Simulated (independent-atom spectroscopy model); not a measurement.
## Photoelectron survey of Sr₄In₂N

Material: Sr₄In₂N, density 4.669 g/cm³ (from a DFT-relaxed cell). Simulated survey. Each area is atoms × Dirac-Hartree-Slater cross section × dipole angular factor (unpolarised light) × TPP-2M mean free path, with flat transmission and tabulated elemental binding energies, so there are no chemical shifts. The TPP-2M gap parameter is set to 0, which shortens the paths if the solid is an insulator. At this photon energy non-dipole terms are ignored and TPP-2M is extrapolated. Listed are full shells bound by more than 14 eV, with kinetic energy above 150 eV and area above 1 % of the strongest (a doublet is listed only if both partners pass the cuts on binding and kinetic energy, and then whole if its stronger partner passes 1 %); Auger lines and the 2s levels of N, O and F are left out, and shallow levels are bands in real solids.

Conditions: photon energy 2984.3 eV, 90° between source and analyser.

Peaks as binding energy (eV) (assignment, relative intensity): 16.9 (In 4d5/2, 2.6), 17.7 (In 4d3/2, 1.8), 20.1 (Sr 4p3/2, 3.2), 21.6 (Sr 4p1/2, 1.7), 38.9 (Sr 4s, 2.7), 73.5 (In 4p, 9.4), 122.9 (In 4s, 3.5), 134.2 (Sr 3d5/2, 7.6), 136.0 (Sr 3d3/2, 5.3), 270.0 (Sr 3p3/2, 25.9), 280.3 (Sr 3p1/2, 13.7), 358.7 (Sr 3s, 16.5), 401.6 (N 1s, 1.8), 443.9 (In 3d5/2, 20.0), 451.4 (In 3d3/2, 14.1), 665.3 (In 3p3/2, 29.8), 703.2 (In 3p1/2, 15.4), 827.2 (In 3s, 13.5), 1940.0 (Sr 2p3/2, 100.0), 2007.0 (Sr 2p1/2, 50.3), 2216.0 (Sr 2s, 32.6).
